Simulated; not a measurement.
## RbZrAu: settings compared

The input file (plane waves):

```yaml
crystal:
  lattice:
    - [3.327371, 4.087828, 0.0]
    - [3.327371, -4.087828, 0.0]
    - [0.0, 0.0, -6.617454]
  atoms:
    - { symbol: Au, position: [0.0, 0.0, 0.0] }
    - { symbol: Au, position: [0.0, 0.0, 0.5] }
    - { symbol: Rb, position: [0.369, 0.631, 0.75] }
    - { symbol: Rb, position: [0.631, 0.369, 0.25] }
    - { symbol: Zr, position: [0.7933, 0.2067, 0.75] }
    - { symbol: Zr, position: [0.2067, 0.7933, 0.25] }
  symmetry: { tolerance: 0.0003 }
kpoints:
  mp_grid: { grid: [4, 4, 3], shift: [0, 0, 0] }
magnetization:
  spin_polarized: false
scf:
  occupations: { method: fermi_dirac }
hamiltonian:
  pseudopotentials: { kind: paw }
  xc: pbe
basis:
  ecutwfc: 420
output:
  forces: true
  stress: true
  eigenvalues: true
```

Run with:

```bash
dft run input.yaml --threads 1 --pin off --max-ram 2560MiB --backend cpu --events-out ev --progress --plain --runs-dir out
```

Origin of the cell: a known structure type with other elements, at an estimated volume, so it need not be a known compound.

The smearing width isn't typed, so it takes its default of 0.1 eV.

Output of this run (shortened):

```
Pseudopotentials: kind: paw
Pseudopotential: Au, paw, valence charge 19, recommended cutoff 420 eV (normal), Au.paw
Pseudopotential: Rb, paw, valence charge 9, recommended cutoff 420 eV (normal), Rb.paw
Pseudopotential: Zr, paw, valence charge 12, recommended cutoff 420 eV (normal), Zr.paw
Functional definition: PBE
  exchange = pbe_x(kappa = kappa, mu = beta*pi^2/3)
  correlation = pbe_c(beta = beta)
Crystal: 6 atoms, lattice volume = 180.018 Å³
Basis set: ecut = 420 eV, 3509 PW (Γ), exchange–correlation on 72×72×90 points (8 copies of the dense FFT grid, shifted against one another)
Bands: 48, of which v1, the nominal top of the filled ones, is band 40 counted from 1 (39 counted from 0)
Symmetry: 8 space group operations
Space group: Cmcm (ITA 63), of the structure as read, at distance tolerance 1.7e-3 Å
[… 7 lines left out …]
Initial density: superposition of atomic densities (neutral atoms: chi_scale 0, normalization atom), corrected by the library's trained network
Functional: x = pbe(κ = 0.804, μ = 0.219515), c = pbe(β = 0.066725)
SCF iter   1: F=—  HF=-41193.733417 eV  Δρ=8.31e-3  dr2=2.27e-1
SCF iter   2: F=—  HF=-41193.704658 eV  Δρ=4.58e-3  dr2=7.69e-2
SCF iter   3: F=—  HF=-41193.692338 eV  Δρ=9.02e-4  dr2=2.80e-3
SCF iter   4: F=—  HF=-41193.692443 eV  Δρ=3.51e-4  dr2=4.01e-4
SCF iter   5: F=—  HF=-41193.692484 eV  Δρ=1.13e-4  dr2=3.75e-5
SCF iter   6: F=—  HF=-41193.692479 eV  Δρ=3.53e-5  dr2=6.58e-6
SCF iter   7: F=—  HF=-41193.692479 eV  Δρ=1.32e-5  dr2=8.43e-7
SCF iter   8: F=-41193.692479 eV  HF=-41193.692479 eV  Δρ=5.13e-6  dr2=8.85e-8
SCF 1 converged in 8 iterations: F = -41193.692479 eV  dr2 = 8.85e-8
SCF converged after 8 iterations
Free energy (F): -41193.692479 eV
Harris-Foulkes:  -41193.692479 eV  (|F-HF|=1.80e-8)
Internal energy: -41193.430863 eV  (E = F + TS)
E sigma→0 (E₀):  -41193.561671 eV
Entropy (-TS):   -0.261615 eV (-43.603 meV/atom)
Fermi energy:    10.112027 eV
--- Per-component energies (eV) ---
  E_band       = -1232.721963
  E_kinetic    = 2273.702860
  E_local      = -9446.364613  (includes V_loc(G=0)·N_el)
  E_nonlocal   = 653.849141
  E_hartree    = 3727.194996
  E_xc         = -1043.405653
  E_vxc        = -1210.079514  (∫ρ·V_xc dr)
  E_paw        = -30556.941595  (= ΣΔE_a)
  E_vpaw       = -958.225154  (= ΣTr[D̂ρ^β])
  E_aug_tail   = 0.002849  (compensation charges beyond the density's cutoff)
  E_ewald      = -6801.468849
  E_smearing   = -0.261615  (= −TS)
  Σ components = -41193.692479   (vs F -41193.692479, Δ=0.00e0)
--- Forces (eV/Å), atoms counted from 1 ---
  atom   1  Au     0.000000     0.000000     0.000000
  atom   2  Au     0.000000     0.000000     0.000000
  atom   3  Rb    -0.000000     0.141214    -0.000000
  atom   4  Rb     0.000000    -0.141214     0.000000
  atom   5  Zr     0.000000    -4.193046     0.000000
  atom   6  Zr    -0.000000     4.193046    -0.000000
  max |Σ_I F_I| component: 2.78e-17 eV/Å
--- Stress (GPa, compression-positive) ---
        0.830796       0.000000      -0.000000
        0.000000      16.249507       0.000000
       -0.000000       0.000000      16.323200
  P = ⅓ Tr σ = 11.1345 GPa (111.345 kbar)
```

The same input was run again with these changes:

1. `basis.ecutrho_ratio` default → 6
2. `magnetization` { spin_polarized: false } → { spin_polarized: true } (starts: random); `basis.ecutrho_ratio` default → 6; typed moments: Au1 0.5, Au2 2, Rb3 1, Rb4 0.5, Zr5 -2, Zr6 4
3. `crystal.symmetry` { tolerance: 0.0003 } → { detect: false }; `scf.eigensolver.kind` default → davidson; `basis.precision` default → f64; `hamiltonian.dispersion` default → d3bjatm
4. `scf.max_iter` default → 2

| run | end | SCF iterations | P (GPa) | max force component (eV/Å) | gap on mesh (eV) | moment (μB) | ΔE(σ→0) (meV/atom) |
| --- | --- | --- | --- | --- | --- | --- | --- |
| base | converged | 8 | 11.13 | 4.193 | none | – | 0 |
| 1 | converged | 8 | 11.13 | 4.193 | none | – | 0.03 |
| 2 | converged | 16 | 11.32 | 4.227 | none | 1.50 | -9.39 |
| 3 | converged | 9 | 9.45 | 4.207 | none | – | – |
| 4 | SCF not converged | 2 | – | – | – | – | – |

Energies are compared only where functional, datasets, charge and starting cell are the same.

Caveats of the base run: no moments, though an odd count or open d shells may carry them; no spin-orbit coupling, though heavy elements are present; the k mesh is coarse if the cell is a metal.

Run 2: a starting moment was lost; one start, so the magnetic state may not be the lowest; typed moments were cut to what the open shells hold.

The base run ran for 5 s on 1 thread of Intel(R) Xeon(R) Platinum 8559C (Emerald Rapids), with other jobs on the host, peak memory 0.59 GiB, from the program's own first density.
